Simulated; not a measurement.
MoN4Si2:
```
CELL_PARAMETERS angstrom
      2.90957     0.00000     0.00000
     -1.45478     2.51976     0.00000
      0.00000     0.00000    40.00000
ATOMIC_POSITIONS crystal
  N  0.33333 0.66667 0.41244
  Si 0.66667 0.33333 0.42515
  N  0.66667 0.33333 0.46885
  Mo 0.00000 0.00000 0.50000
  N  0.66667 0.33333 0.53115
  Si 0.66667 0.33333 0.57485
  N  0.33333 0.66667 0.58756
```
Free-standing layer in the xy plane with vacuum along z and no interaction between images.

Relaxed with PBE. Special points in fractions of this cell's reciprocal vectors: Γ (0.000, 0.000, 0.000); M (0.500, 0.000, 0.000); K (0.333, 0.333, 0.000).

Task: List the band energies nearest the valence-band maximum at these points for PBE in a plane-wave PAW code.

Result: In eV from the valence-band maximum; about four levels below and three above (degenerate sets whole), none deeper than 8.9 eV; points with the same levels are listed once.

| k | below | above |
|---|---|---|
| Γ | -2.54 -2.54 -2.31 0.00 | 2.78 2.78 3.10 3.10 |
| M | -2.72 -1.96 -1.91 -1.01 | 2.40 2.86 3.08 |
| K | -2.97 -2.57 -2.20 -0.32 | 1.73 4.00 4.91 |

Space group P-6m2 (MA2Z4 (prismatic core, outer Z over the empty site)-type). The layer was typed in or built on a layer type; whether it exists free-standing was not checked. Symmetry was held in the PBE relaxation; whether a distortion lowers the energy is not shown. No spin polarisation was allowed. Scalar-relativistic: spin–orbit coupling is off unless named, which matters more the heavier the elements.

Potentials: the later of the program's two PAW sets.
